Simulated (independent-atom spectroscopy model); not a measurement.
Simulated ion backscattering from a thin film (Rutherford cross sections with L'Ecuyer screening, mean atomic weights, no energy loss or resonances); ideal resolution, and atoms about as light as the ion give no peak. Conditions: 2 MeV ⁷Li ions, scattering angle 150°.

Task: Which composition gives this spectrum?

| energy (keV) | relative intensity |
| --- | --- |
| 162 | 2.5 |
| 740 | 10.7 |
| 1152 | 100.0 |

In this model the signal per atom, relative to the largest, is 0.0369 for the peak at 162, 0.322 for the peak at 740, 1.00 for the peak at 1152.

A. Ti₂Al₃C
B. Ti₅Al₂C₃
C. Ti₂AlC
D. Ti₃AlC₂

Result: D. Assignments: 162 C, 740 Al, 1152 Ti. Intensity over signal per atom gives C 2.5/0.0369 ≈ 67, Al 10.7/0.322 ≈ 33, Ti 100.0/1.00 ≈ 100, in the ratio 2 : 1 : 3.
